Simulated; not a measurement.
AlSb:
```cif
data_Al4Sb4
_chemical_formula_sum 'Sb4 Al4'
_space_group_name_H-M_alt 'F-43m'
_space_group_IT_number 216
_space_group_name_Hall 'F -4 2 3'
_cell_length_a 6.16984
_cell_length_b 6.16984
_cell_length_c 6.16984
_cell_angle_alpha 90.000
_cell_angle_beta 90.000
_cell_angle_gamma 90.000
loop_
_atom_site_label
_atom_site_type_symbol
_atom_site_symmetry_multiplicity
_atom_site_Wyckoff_symbol
_atom_site_fract_x
_atom_site_fract_y
_atom_site_fract_z
_atom_site_occupancy
Sb1 Sb 4 c 0.25000 0.25000 0.25000 1
Al1 Al 4 a 0.00000 0.00000 0.00000 1
```
(The calculation used a cell of 2 atoms; values per cell refer to that cell.)

Relaxed with DFT-HSE06 with PAW potentials. Indices refer to the conventional cell of F-43m, a = 6.1698 Å, b = 6.1698 Å, c = 6.1698 Å, α = 90.00°, β = 90.00°, γ = 90.00°.

Task: Simulate the powder diffraction pattern (Fe Kα, λ = 1.93735 Å; lines above 1 %) up to 2θ = 90°.

Result: Simulated powder pattern, Fe Kα, λ = 1.93735 Å (kinematic, ideal powder, no thermal factors, no anomalous dispersion; the 30 strongest lines at most, above 1 %, up to 2θ = 90°):

```json
[
 {"2θ (°)": "31.56", "d (Å)": "3.562", "I/Imax (%)": "100", "hkl": "(111)"},
 {"2θ (°)": "36.60", "d (Å)": "3.085", "I/Imax (%)": "29", "hkl": "(200)"},
 {"2θ (°)": "52.73", "d (Å)": "2.181", "I/Imax (%)": "52", "hkl": "(220)"},
 {"2θ (°)": "62.76", "d (Å)": "1.860", "I/Imax (%)": "44", "hkl": "(311)"},
 {"2θ (°)": "65.89", "d (Å)": "1.781", "I/Imax (%)": "7.4", "hkl": "(222)"},
 {"2θ (°)": "77.81", "d (Å)": "1.542", "I/Imax (%)": "8.8", "hkl": "(400)"},
 {"2θ (°)": "86.37", "d (Å)": "1.415", "I/Imax (%)": "20", "hkl": "(331)"},
 {"2θ (°)": "89.20", "d (Å)": "1.380", "I/Imax (%)": "11", "hkl": "(420)"}
]
```

Symmetry was held in the HSE06 relaxation. Spin–orbit coupling is left out wherever it is not named.

Potentials: the later of the program's two PAW sets.
